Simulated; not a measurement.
One crystal and one scan (energy against volume) at two levels, PBE (plane waves to 420 eV, PAW, scalar-relativistic) and PBEsol (plane waves to 420 eV, PAW, scalar-relativistic), each from its own relaxed cell and on its own mesh. The cell shown is that of PBE.

hypothetical GaN (space group Pm-3n)

```yaml
crystal:
  lattice:
    - [5.57136, 0.00000, 0.00000]
    - [0.00000, 5.57136, 0.00000]
    - [0.00000, 0.00000, 5.57136]
  atoms:
    - { symbol: Ga, position: [0.25000, 0.00000, 0.50000] }
    - { symbol: Ga, position: [0.75000, 0.00000, 0.50000] }
    - { symbol: Ga, position: [0.50000, 0.75000, 0.00000] }
    - { symbol: Ga, position: [0.50000, 0.25000, 0.00000] }
    - { symbol: Ga, position: [0.00000, 0.50000, 0.75000] }
    - { symbol: Ga, position: [0.00000, 0.50000, 0.25000] }
    - { symbol: N, position: [0.25000, 0.50000, 0.00000] }
    - { symbol: N, position: [0.75000, 0.50000, 0.00000] }
    - { symbol: N, position: [0.00000, 0.75000, 0.50000] }
    - { symbol: N, position: [0.00000, 0.25000, 0.50000] }
    - { symbol: N, position: [0.50000, 0.00000, 0.75000] }
    - { symbol: N, position: [0.50000, 0.00000, 0.25000] }
```

This relaxed cell (volume V₀) is scaled evenly in all directions, its shape held. Symmetry pins the atoms to their sites.

Energies are smeared free energies. GaN was placed on the given prototype; in this space group it isn't among the measured cells at hand, so it is a hypothetical phase, unless it forms under other conditions; the measured ambient cells at hand have space group No. 186 or 216. GaN was relaxed with its symmetry unable to fall. Both scans cover V/V₀ from 0.840 to 1.160.

ΔE (meV/atom), each from the relaxed starting cell of its own level:

| V/V₀ | PBE | PBEsol |
|---|---|---|
| 0.840 | 215.7 | 227.0 |
| 0.880 | 111.8 | 117.7 |
| 0.920 | 45.9 | 48.3 |
| 0.960 | 10.7 | 11.2 |
| 1.000 | 0.0 | 0.0 |
| 1.040 | 9.2 | withheld |
| 1.080 | 34.2 | 36.1 |
| 1.120 | 72.0 | 76.1 |
| 1.160 | 119.9 | 126.9 |

### Question
Estimate the PBEsol value at 1.040 from the PBE value there and the ratio of the two levels in the two nearest given rows on that side of the minimum.

### Answer
At 1.080 and 1.120 the ratio PBEsol/PBE averages 1.056, which gives 1.056 × 9.2 = 9.7 meV/atom. The calculation gives 9.7 meV/atom, +5.4 % against PBE.

(A scan under strain: stresses follow from slopes of the energy per volume, elastic moduli from its curvatures.)
